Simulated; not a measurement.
TiO2:
```
CELL_PARAMETERS angstrom
      4.64324     0.00000     0.00000
      0.00000     4.64324     0.00000
      0.00000     0.00000     2.96392
ATOMIC_POSITIONS crystal
  Ti 0.00000 0.00000 0.00000
  Ti 0.50000 0.50000 0.50000
  O  0.30513 0.30513 0.00000
  O  0.19487 0.80513 0.50000
  O  0.69487 0.69487 0.00000
  O  0.80513 0.19487 0.50000
```

Relaxed with PBE.

Give charges and volumes of the independent atoms from Bader basins, DFT-PBE with PAW potentials.



```tsv
atom	Bader charge (e)	Bader volume (Å³)
Ti1	+2.28	7.1
O3	-1.14	12.4
```

Space group P4_2/mnm (rutile). The cell was relaxed with PBE under the symmetry of its start. At this level the phase is dynamically unstable (imaginary phonons). No spin polarisation was allowed.

Potentials: the later of the program's two PAW sets.
